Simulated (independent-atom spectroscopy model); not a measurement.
# MgNb₂Pb₃O₉: microprobe k-ratios

Material: MgNb₂Pb₃O₉, density 7.626 g/cm³ (from a DFT-relaxed cell). Simulated microprobe data: single-scattering Monte Carlo (8000 tracks, Dirac elastic cross sections, Joy-Luo stopping), k-ratios against notional pure-element standards, absorption on the way out, no fluorescence or Coster-Kronig feeding. H to Be give no line. Absorption of lines under 1 keV comes from tables that are poor there, so their k-ratios are uncertain by tens of per cent; lines near an edge of the matrix are ill-defined too.

Beam 5 keV at normal incidence, take-off angle 40°.

```
 line  mass share (%)  k-ratio  k / mass fraction  escaping fraction  mean depth (nm)
Mg Kα             2.5   0.0327               1.31               0.87               40
Nb Lα            19.0    0.199               1.04               0.96               33
Pb Mα            63.7    0.510               0.80               0.97               32
 O Kα            14.8    0.155               1.05               0.62               46
```

Run: 0.22 s of CPU time on 1 thread of Intel(R) Xeon(R) Processor @ 2.60GHz (shared host), peak memory 0.87 GiB. The time includes the standards where they had not yet been cached.
